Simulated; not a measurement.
WP4Si2:
```xyz
7
Lattice="3.4563 0.0000 0.0000 -1.7282 2.9933 0.0000 0.0000 0.0000 45.0000" Properties=species:S:1:pos:R:3 pbc="T T F"
P      0.0000     1.9955    17.8616
Si     1.7282     0.9978    18.8641
P      1.7282     0.9978    21.0886
W      0.0000     0.0000    22.5000
P      1.7282     0.9978    23.9114
Si     1.7282     0.9978    26.1359
P      0.0000     1.9955    27.1384
```
The layer is periodic in x and y and isolated along z.

In-plane strain on the r²SCAN+D4-relaxed layer, atoms relaxed; r²SCAN+D4 in a plane-wave PAW code. Band edges on the k-mesh, from the upper vacuum level. Strained cells keep their symmetry and size, so buckling under compression is not allowed; words on stability below refer to the unstrained layer.

```
strain x / y (%)  ΔE (meV/atom)  tension xx (N/m)  tension yy (N/m)  thickness (Å)  VBM (eV)  CBM (eV)
----------------  -------------  ----------------  ----------------  -------------  --------  --------
-4 / -4                    47.1            -13.65            -13.65           9.51     -4.83     -3.87
-2 / -2                    11.4             -6.42             -6.42           9.39     -4.99     -4.26
-1 / 0                      1.1             -2.50             -0.57           9.30     -5.14     -4.52
0 / 0                       0.0              0.01              0.01           9.28     -5.18     -4.60
1 / 0                       1.1              2.38              0.60           9.25     -5.23     -4.68
2 / 2                      10.9              5.71              5.71           9.17     -5.39     -4.89
4 / 4                      42.4             10.73             10.73           9.07     -5.48     -5.14
```

Space group P-6m2 (MA2Z4 (prismatic core, outer Z over the empty site)-type). The layer was typed in or built on a layer type; whether it exists free-standing was not checked. The r²SCAN+D4 relaxation kept the symmetry of its start; whether a distortion lowers the energy is not shown. No spin polarisation was allowed. Spin–orbit coupling is left out wherever it is not named.

Potentials: the later of the program's two PAW sets.

Edges and masses are those of Kohn–Sham bands, whose gap is no quasiparticle gap.
